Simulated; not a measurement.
# MgCd2TeSe2 and its competing phases

Computed with DFT PBE, scalar-relativistic, plane waves, PAW. Settings: cutoff 420 eV, Γ-centred meshes spaced at most about 0.3 Å⁻¹, and about 0.25 Å⁻¹ or finer for metals (2π included), Gaussian smearing. No spin polarisation.

Formation energies are uncorrected and refer to the elements' standard structures at the same level.

Temperature and zero-point effects are left out. Spin–orbit coupling, which can matter for Te, is left out. The reference forms of Se and Te are held partly by dispersion forces, which this level lacks.

The competitors are the elements and 26 reference phases of this chemical system (from databases or known types, among them Cd2TeSe, Cd4Te3Se, Cd4TeSe3, CdSe, CdSe2, CdTe, Mg15Cd, Mg2Cd), relaxed at the same level; other known phases may be missing.

The candidate was reached from: BaTi2As2O type (P4/mmm).

```
CELL_PARAMETERS angstrom
5.65767 0.00000 0.00000
0.00000 5.65767 0.00000
0.00000 0.00000 5.67215
ATOMIC_POSITIONS crystal
Mg 0.50000 0.50000 0.50000
Cd 0.00000 0.00000 0.25731
Cd 0.00000 0.00000 0.74269
Te 0.50000 0.50000 0.00000
Se 0.00000 0.50000 0.00000
Se 0.50000 0.00000 0.00000
```

Question: Is it stable, and against what?

Answer: Not stable. Its formation energy is -0.009 eV/atom. The lowest competing mixture at this composition is this:

```
phase       space group             source  share of atoms  ΔE_f (eV/atom)
 CdSe   F-43m (No. 216)  Materials Project          0.3333          -0.633
 CdTe   F-43m (No. 216)                COD          0.3333          -0.464
 MgSe  P6_3mc (No. 186)  Materials Project          0.3333          -1.261
```

The mixture lies at -0.786 eV/atom, and the candidate lies 0.78 eV/atom above it. The candidate matches no cell in the subsets of the Crystallography Open Database and the Materials Project at hand. The margin is far too high for a likely synthesis.
